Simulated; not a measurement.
# Field gradients of Mg₂MnIn₃S₈ from run to run

Cell of run 1: a Materials Project structure (computed, not necessarily an observed phase), atoms as given.

```cif
data_Mg2MnIn3S8
_symmetry_space_group_name_H-M 'R-3m:H'
_symmetry_Int_Tables_number 166
_cell_length_a 7.6448
_cell_length_b 7.6448
_cell_length_c 18.4332
_cell_angle_alpha 90.000
_cell_angle_beta 90.000
_cell_angle_gamma 120.000
loop_
_atom_site_label
_atom_site_type_symbol
_atom_site_symmetry_multiplicity
_atom_site_Wyckoff_symbol
_atom_site_fract_x
_atom_site_fract_y
_atom_site_fract_z
Mg Mg 6 c 0.0000 0.0000 0.8762
Mn Mn 3 b 0.0000 0.0000 0.5000
In In 9 e 0.6667 0.8333 0.3333
S7 S 18 h 0.6961 0.8480 0.5805
S9 S 6 c 0.0000 0.0000 0.2574
```

One atom of each set is listed; the run and its k-mesh use a cell of 14 atoms with edges of 7.57, 7.57, 7.57 Å.

All runs are DFT with the program (plane waves and PAW, scalar-relativistic unless spin–orbit coupling is named, Γ-centred meshes, Fermi–Dirac smearing where given) in this cell. Start moments of run 1 as typed (μB): 4 on each Mn, none on the rest.

Run 1: PBE, with a start moment, atoms as given; 420 eV, 6×6×6 k-points, smearing 0.05 eV.
Run 2: r2SCAN, with a start moment, atoms as given; 500 eV, 6×6×6 k-points, smearing 0.05 eV.
Run 3: PBE+U, with a start moment, atoms as given; 420 eV, 6×6×6 k-points, smearing 0.05 eV (U = 3.9 eV on Mn d).

(1) What does each run give, and what moves the gradients most?

Answers

(1) 

```json
{"run": "1", "Mn V_zz (η)": "0.26 (0.00)", "In V_zz (η)": "-1.90 (0.97)", "S7 V_zz (η)": "1.90 (0.18)", "absolute moment (μB)": "4.4"}
{"run": "2", "Mn V_zz (η)": "0.18 (0.00)", "In V_zz (η)": "1.97 (0.93)", "S7 V_zz (η)": "2.11 (0.29)", "absolute moment (μB)": "4.7"}
{"run": "3", "Mn V_zz (η)": "0.084 (0.00)", "In V_zz (η)": "2.12 (0.88)", "S7 V_zz (η)": "2.13 (0.26)", "absolute moment (μB)": "5.1"}
```

V_zz in 10²¹ V/m²; 3 of the 5 sets of like atoms are followed. Against run 1, the gradient tensors on these sites move by at most 0.30 in run 2 (S7), 0.57 in run 3 (S7). Taken one at a time, the Hubbard term moves the tensors on these sites by up to 0.57 (largest principal value of the change, on S7), the functional (r2SCAN with its higher cutoff) by 0.30 (S7). Without a gap such differences can lie within the error of the k-mesh, so this order isn't firm. On some sites the largest principal value moves to another axis from run to run, and the sign of V_zz can flip with it. On In η is near 1, so the change of sign is little more than a relabelling of axes.

Without spin–orbit coupling (the program notes it for In) the gradients can shift by some per cent, and by up to a factor of two, as the program warns. Semilocal functionals can leave a metal where correlation in the d or f shell opens a gap in the real compound, and that would change the values at and beside Mn. The magnetic order is the one that the run reached from its start moments, not necessarily the measured one. Semilocal functionals make gaps too small and can close them, so the real compound need not be a metal. For runs 1, 2, 3: All moments are parallel here, as the start or the cell imposes; many such compounds order antiparallel, where fields and spin densities carried over to other atoms largely cancel. In run 2 the program didn't check the stability of the electronic state in full, so a lower one may lie near. In runs 1, 2, 3 there is no gap above 0.1 eV, so the gradients can move by 10 % or more with the k-mesh. In run 3 the atoms aren't at the calculated equilibrium (largest force 0.46 eV/Å).

Run times: 3 timed runs behind this (inputs of 14 atoms) took 4 to 7.8 min of wall time each, on one thread of Arm Neoverse V2. Launch command: `dft run input.yaml --threads 1 --pin off --max-ram 3072MiB --backend cpu --events-out ev --progress --plain --runs-dir out`. The hosts were shared with other jobs. The program was a development build.
